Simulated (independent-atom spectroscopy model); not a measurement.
Calculated thin-foil intensities (RBEB ionisation, xraylib yields and rates) for an ideal detector. Only a fixed set of main lines is modelled (Kα, Kβ; from Sc Lℓ, Lη, Lα, Lβ1-4,6,15, Lγ1-3; from Gd Mα and Mβ, which are rough), and Siegbahn partners within 80 eV are merged at their weighted mean. Lines under 0.5 % are left out. Conditions: 120 keV beam, spectrum up to 20 keV.

Question: Every element of the compound shows at least one peak. Which elements are present, and in what ratio?

```
energy (keV)  relative intensity
       0.743                0.97
       0.851                13.0
       0.868                 3.6
       0.940                0.69
       1.204                 4.5
       1.245                 1.7
       1.379               100.0
       1.419                42.7
       1.490                 5.9
       1.709                48.9
       1.766                15.3
       7.173                 1.1
       7.472                12.7
       8.140                24.6
       8.265                 1.7
       9.213                 1.9
       9.343                10.2
       9.488                 2.4
       9.651                 4.3
      10.895                 1.9
      11.208                66.9
      11.251                 1.1
      12.494                10.0
      12.652                0.55
```

In this model the signal per atom, relative to the largest, is 0.531 for the peak at 0.851, 0.584 for the peak at 1.379, 1.00 for the peak at 1.709.

Answer: Ta₂NiSe₇. Assignments: 0.743 Ni Lℓ, 0.851 Ni Lα1,2, 0.868 Ni Lβ1, 0.940 Ni Lβ3,4, 1.204 Se Lℓ, 1.245 Se Lη, 1.379 Se Lα1,2, 1.419 Se Lβ1, 1.490 Se Lβ3,4, 1.709 Ta Mα1,2, 1.766 Ta Mβ, 7.173 Ta Lℓ, 7.472 Ni Kα1,2, 8.140 Ta Lα1,2, 8.265 Ni Kβ1,3, 9.213 Ta Lβ4, 9.343 Ta Lβ1, 9.488 Ta Lβ3, 9.651 Ta Lβ2,15, 10.895 Ta Lγ1, 11.208 Se Kα1,2, 11.251 Ta Lγ2,3, 12.494 Se Kβ1,3, 12.652 Se Kβ2. Intensity over signal per atom gives Ni 13.0/0.531 ≈ 24, Se 100.0/0.584 ≈ 170, Ta 48.9/1.00 ≈ 49, in the ratio 1 : 7 : 2.
